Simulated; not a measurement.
Consider the following.

S:
```
CELL_PARAMETERS angstrom
      8.12239     0.00000     0.00000
      0.00000    13.09521     0.00000
     -4.76709     0.00000     7.62022
ATOMIC_POSITIONS crystal
  S  0.65051 0.65617 0.32179
  S  0.34949 0.34383 0.67821
  S  0.34949 0.65617 0.17821
  S  0.65051 0.34383 0.82179
  S  0.81616 0.41995 0.33592
  S  0.18384 0.58005 0.66408
  S  0.18384 0.41995 0.16408
  S  0.81616 0.58005 0.83592
  S  0.74636 0.55732 0.20420
  S  0.25364 0.44268 0.79580
  S  0.25364 0.55732 0.29580
  S  0.74636 0.44268 0.70420
  S  0.58589 0.32026 0.19736
  S  0.41411 0.67974 0.80264
  S  0.41411 0.32026 0.30264
  S  0.58589 0.67974 0.69736
  S  0.08198 0.20722 0.88548
  S  0.91802 0.79278 0.11452
  S  0.91802 0.20722 0.61452
  S  0.08198 0.79278 0.38548
  S  0.24843 0.97077 0.03293
  S  0.75157 0.02923 0.96707
  S  0.75157 0.97077 0.46707
  S  0.24843 0.02923 0.53293
  S  0.31375 0.10907 0.96594
  S  0.68625 0.89093 0.03406
  S  0.68625 0.10907 0.53406
  S  0.31375 0.89093 0.46594
  S  0.15040 0.87244 0.82273
  S  0.84960 0.12756 0.17727
  S  0.84960 0.87244 0.67727
  S  0.15040 0.12756 0.32273
```

This is the PBE+D3(BJ)-relaxed structure. Cartesian axes are those of the cell as given.

Q: All from DFT-PBE+D3(BJ) with PAW potentials, unless another level is named. Estimate the smallest direct gap on the standard path.

A: 2.03 eV.

Q: What about the band gap?

A: 2.00 eV (indirect).

Q: Predict the conduction-band minimum.

A: on the B–Γ line, 31 % of the way from B (k = 0.000, 0.000, 0.344) (2 equivalent valleys).

Space group P2/c. The first step of the workflow began from a Materials Project structure, measured or hypothetical; the Crystallography Open Database files this formula in space group No. 13, but the cells were not matched. It is not the phase usual at ambient conditions (space group No. 70). Symmetry was held in the PBE+D3(BJ) relaxation; its stability against distortions is not shown here.

Potentials: the later of the program's two PAW sets.
